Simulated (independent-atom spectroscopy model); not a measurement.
# X-ray reflectivity of Co / Si

Calculated: specular X-ray reflectivity by Parratt recursion with Névot-Croce roughness and Henke factors; no beam divergence or background; θ is the grazing angle of incidence, not 2θ. Photon energy 10000 eV; layers from the top.

```
layer  density (g/cm³)  thickness (nm)  roughness of its top (nm)
   Co             8.44              18                       0.56
   Si             2.33       substrate                       0.36
```

(θ (°), log₁₀ R): (0.090, -0.02), (0.130, -0.04), (0.170, -0.05), (0.210, -0.07), (0.250, -0.10), (0.290, -0.17), (0.330, -0.38), (0.370, -1.23), (0.410, -1.16), (0.450, -1.25), (0.490, -1.99), (0.530, -2.24), (0.570, -1.81), (0.610, -1.96), (0.650, -2.65), (0.690, -3.10), (0.730, -2.45), (0.770, -2.42), (0.810, -2.84), (0.850, -4.11), (0.890, -3.19), (0.930, -2.87), (0.970, -3.01), (1.010, -3.67), (1.050, -4.51), (1.090, -3.47), (1.130, -3.32), (1.170, -3.58), (1.210, -4.54), (1.250, -4.49), (1.290, -3.81), (1.330, -3.76), (1.370, -4.11), (1.410, -5.49), (1.450, -4.64), (1.490, -4.16), (1.530, -4.19), (1.570, -4.63), (1.610, -6.01), (1.650, -4.87)

The reflectivity stays below one half from 0.33° on. Away from its ends the grid shows 8 minima deeper than 0.02 in log₁₀ R, and log₁₀ R is -4.9 at 1.65°.
